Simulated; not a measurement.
A starting guess for PtSe2:

```yaml
crystal:
  lattice:
    - [0.00000, 3.01237, 3.01237]
    - [3.01237, 0.00000, 3.01237]
    - [3.01237, 3.01237, 0.00000]
  atoms:
    - { symbol: Pt, position: [0.00000, 0.00000, 0.00000] }
    - { symbol: Se, position: [0.25000, 0.25000, 0.25000] }
    - { symbol: Se, position: [0.75000, 0.75000, 0.75000] }
```

What pressure does PBEsol (plane waves, PAW) find here?

12.9 GPa.

Cell and atoms are relaxed under the start's symmetry. What changes?

The volume grows by 8.9 % and the energy changes by -60 meV/atom; space group Fm-3m. Structure at the end of this first relaxation, on a coarse k-mesh:
```yaml
crystal:
  lattice:
    - [0.00000, 3.09942, 3.09942]
    - [3.09942, 0.00000, 3.09942]
    - [3.09942, 3.09942, 0.00000]
  atoms:
    - { symbol: Pt, position: [0.00000, 0.00000, 0.00000] }
    - { symbol: Se, position: [0.25000, 0.25000, 0.25000] }
    - { symbol: Se, position: [0.75000, 0.75000, 0.75000] }
```

A made-up cell: these elements were put on the sites of a structure type; neither database checked (COD, Materials Project) lists it. COD files the formula under space group No. 164, so this cell is another polymorph or a model. Its standing as an ambient phase is unchecked. The cell was relaxed with PBEsol under the symmetry of its start; its stability against distortions is not shown here. No spin polarisation was allowed. Scalar-relativistic: spin–orbit coupling is off unless named, which matters more the heavier the elements.

Potentials: the later of the program's two PAW sets.
